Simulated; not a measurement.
Theory: DFT r2SCAN, scalar-relativistic, plane waves, PAW. All cells share a 500 eV cutoff and Γ-centred k meshes spaced at most 0.3 Å⁻¹ (0.19 for metals, 2π included).

These are static lattice energies at zero pressure. Only the structures computed here compete, so a lower one can exist. No run is spin-polarised.

(1) Order these relaxed structures of Li2ZrN2 by energy, lowest first, with the energy over the lowest of them.
A.

```xyz
5
Lattice="1.6187 0.9346 7.7134 -1.6187 0.9346 7.7134 0.0000 -1.8691 7.7134" Properties=species:S:1:pos:R:3 pbc="T T T"
Li    0.0000    0.0000    9.8107
Li    0.0000    0.0000   13.3296
Zr    0.0000    0.0000    0.0000
N     0.0000    0.0000    6.4930
N     0.0000    0.0000   16.6473
```

B.

```xyz
5
Lattice="3.2788 0.0000 0.0000 -1.6394 2.8396 0.0000 0.0000 0.0000 5.4280" Properties=species:S:1:pos:R:3 pbc="T T T"
Li    1.6394    0.9465    2.0855
Li    0.0000    1.8930    3.3425
Zr    0.0000    0.0000    0.0000
N     1.6394    0.9465    4.2174
N     0.0000    1.8930    1.2106
```

Answers

(1) B (0 meV/atom), A (117 meV/atom).

Timing: 5 of the runs behind this (r2SCAN cell relaxation) took 1 s to 3.6 min of wall time each (median 66 s), on 1 to 4 threads of various AMD EPYC and Arm Neoverse processors (where recorded). Some hosts were shared with other jobs. The program was a development build.
